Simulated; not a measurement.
CuF2:
```xyz
3
Lattice="3.7241 0.0000 0.0000 0.0000 3.7241 0.0000 0.0000 0.0000 26.0000" Properties=species:S:1:pos:R:3 pbc="T T F"
Cu     0.0000     0.0000    13.0000
F      0.0000     1.8620    13.0000
F      1.8620     0.0000    13.0000
```
The run is spin-polarised; directions of the spins, atom by atom: ↑ 0 0.
Free-standing layer in the xy plane with vacuum along z and no interaction between images.

Relaxed with r²SCAN+D4. Special points in fractions of this cell's reciprocal vectors: M (0.500, 0.500, 0.000); Γ (0.000, 0.000, 0.000); X (0.000, 0.500, 0.000).

List the band energies nearest the Fermi level at these points for plane-wave PAW r²SCAN+D4.

In eV from the Fermi level; about four levels below and three above (degenerate sets whole), none deeper than 8.9 eV; … stands for higher levels left out; points with the same levels are listed once.

```tsv
k	below	above
M ↑	-2.28 -2.27 -1.69 -1.59 -1.59	0.18 …
Γ ↑	-3.01 -3.01 -2.81 -2.81 -2.61	4.09 5.74 …
X ↑	-2.80 -1.76 -1.75 -1.59	…
M ↓	-1.55 -1.42 -1.08 -1.08	2.78 …
Γ ↓	-2.18 -2.18 -1.71 -0.18	4.19 5.73 …
X ↓	-2.17 -1.62 -1.59 -1.09	0.84 …
```

Space group P4/mmm. The layer was typed in or built on a layer type; whether it exists free-standing was not checked. It is flat by the symmetry kept. The r²SCAN+D4 relaxation kept the symmetry of its start; whether a distortion lowers the energy is not shown. Spin order of the final state: ferromagnetic, the only order run, not a proven ground state. The cell computed holds one magnetic atom, so no antiferromagnetic order was within reach. Other orbital occupations within this spin state were not tried. No Hubbard U is applied. The compound may be a true metal, but semilocal functionals without U, or a wrong spin order, can also close a gap.

Potentials: the later of the program's two PAW sets.
